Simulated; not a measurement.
AlSiCN:
```yaml
crystal:
  lattice:
    - [3.12580, 0.00000, 0.00000]
    - [-1.56290, 2.70702, 0.00000]
    - [0.00000, 0.00000, 9.97259]
  atoms:
    - { symbol: Al, position: [0.33333, 0.66667, 0.99583] }
    - { symbol: N, position: [0.33333, 0.66667, 0.19749] }
    - { symbol: Al, position: [0.66667, 0.33333, 0.23557] }
    - { symbol: N, position: [0.66667, 0.33333, 0.44034] }
    - { symbol: Si, position: [0.33333, 0.66667, 0.50388] }
    - { symbol: C, position: [0.33333, 0.66667, 0.68499] }
    - { symbol: Si, position: [0.66667, 0.33333, 0.75763] }
    - { symbol: C, position: [0.66667, 0.33333, 0.93693] }
```

This is the PBEsol-relaxed structure.

Question: All from PBEsol (plane waves, PAW), unless another level is named. Predict the highest zone-centre frequency.

Answer: 116.5 meV.

Question: Next, the bulk modulus (Birch–Murnaghan fit)?

Answer: 182 GPa.

Space group P3m1. The start of the workflow was typed in or built on a structure type; the Crystallography Open Database copy checked does not list it. Whether it is the stable phase at ambient conditions was not checked. The PBEsol relaxation kept the symmetry of its start; of distortions, only those at the zone centre were tested.

Potentials: the earlier of the program's two PAW sets. The files were generated under PBE; for other functionals the program regenerates the frozen cores, and for LDA and PBEsol the local potential too.
